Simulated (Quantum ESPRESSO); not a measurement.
Field gradients of Cs2ZrF6 from the PAW reconstruction of the field gradient on a scalar-relativistic PBE ground state (a modified build of Quantum ESPRESSO, JTH datasets). The input of pw.x:

```
&CONTROL
  calculation = 'scf'
  prefix = 'x'
  pseudo_dir = './pseudo'
  outdir = './out'
  tprnfor = .true.
/
&SYSTEM
  ibrav = 0
  nat = 9
  ntyp = 3
  ecutwfc = 45
  ecutrho = 180
  occupations = 'fixed'
  nbnd = 40
/
&ELECTRONS
  conv_thr = 1e-11
/
ATOMIC_SPECIES
Cs 132.905 Cs.GGA_PBE-JTH.UPF
Zr 91.224 Zr.GGA_PBE-JTH.UPF
F 18.998 F.GGA_PBE-JTH.UPF
CELL_PARAMETERS angstrom
    6.388149920678     0.000000000000     0.000000000000
   -3.194074960339     5.532300114491     0.000000000000
    0.000000000000     0.000000000000     4.960620000000
ATOMIC_POSITIONS crystal
Cs     0.666667000000     0.333333000000     0.303160000000
Cs     0.333333666667     0.666666333333     0.696840000000
Zr     0.000000333333    -0.000000333333     0.000000000000
F      0.845110956691     0.154889043309     0.770292729618
F      0.154889709976     0.845110290024     0.229707270382
F      0.845110956691     0.690220913382     0.770292729618
F      0.154889709976     0.309778419951     0.229707270382
F      0.309779086618     0.154889043309     0.770292729618
F      0.690221580049     0.845110290024     0.229707270382
K_POINTS automatic
4 4 5 0 0 0
```
The cell was made here from a computed Materials Project entry: F4 and its equivalents moved by 0.04 Å along (-0.49, 0.28, -0.82), space group kept. The parent is Cs2ZrF6 in P-3m1; whether this form has been observed was not checked. Stability against distortions was not tested. The run has no spin polarisation.

Vzz is the sum of three terms, each taken along its main axis: the smooth valence density, the ions (nucleus and frozen core) with the augmentation charges of all other spheres, and the all-electron minus smooth density in the atom's own sphere. The split hangs on the datasets.  Cores are frozen. Against all-electron runs on small test molecules, this scheme's |Vzz| missed by −6 to +4 % (−29 % in KF) on F. Cs, Zr had no test against all-electron runs. Spin–orbit coupling is left out, a limit on Cs.

```tsv
site	smooth valence density	ions and other spheres	own sphere	Vzz (a.u.)
Cs (atoms 1, 2)	0.038	-0.039	(withheld)	(withheld)
Zr (atom 3)	0.019	-0.018	(withheld)	(withheld)
F (atoms 4, 5, 6, 7, 8, 9)	-0.339	0.403	(withheld)	(withheld)
```

Problem. What belongs in the gaps?

Solution. 
- Cs (atoms 1, 2), own sphere: -0.158
- Cs (atoms 1, 2), Vzz (a.u.): -0.159
- Zr (atom 3), own sphere: 0.329
- Zr (atom 3), Vzz (a.u.): 0.329
- F (atoms 4, 5, 6, 7, 8, 9), own sphere: 0.229
- F (atoms 4, 5, 6, 7, 8, 9), Vzz (a.u.): 0.293
